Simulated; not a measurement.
ZrRu (CsCl type)

```
ZrRu
1.0
    3.20836     0.00000     0.00000
    0.00000     3.20836     0.00000
    0.00000     0.00000     3.20836
Zr Ru
1 1
Direct
  0.50000   0.50000   0.50000
  0.00000   0.00000   0.00000
```

The atoms are displaced by Q × the pattern below (from a DFPT mode at Γ, largest move 1; Q in Å), at fixed cell. It is one choice among 3 degenerate patterns.

```json
[
 {"atom": "Zr1", "x": "0.000", "y": "0.000", "z": "1.000"},
 {"atom": "Ru2", "x": "0.000", "y": "0.000", "z": "-0.903"}
]
```

All values below come from LDA (plane waves to 420 eV, PAW, scalar-relativistic). k mesh 14×14×14 (Γ-centred), Fermi-Dirac smearing 0.05 eV. Energies are smeared free energies. With partly filled bands, energies and forces of such displacements shift with the k mesh and the smearing. ZrRu is run without spin polarisation. ZrRu was relaxed with its symmetry unable to fall. The zero of ΔE is the undisplaced structure.

The scan covers Q from -0.180 to 0.180 Å in 13 points.

Problem. Is this a single well or a double well?

Solution. A single well with its minimum at or next to zero displacement.

Problem. Which space group does the distorted structure have?

Solution. P4mm (No. 99), lowered from Pm-3m.

Problem. Is the energy the same for equal positive and negative displacements?

Solution. Even: the same for both signs.

Problem. What is the energy change at Q = 0.180 Å?

Solution. 368 meV/cell.

Problem. What harmonic wavenumber does the curvature at Q = 0 give?

Solution. 194 cm⁻¹.

(For displaced atoms, the force is minus the slope of the energy, and its curvature is a force constant, which sets phonon frequencies.)
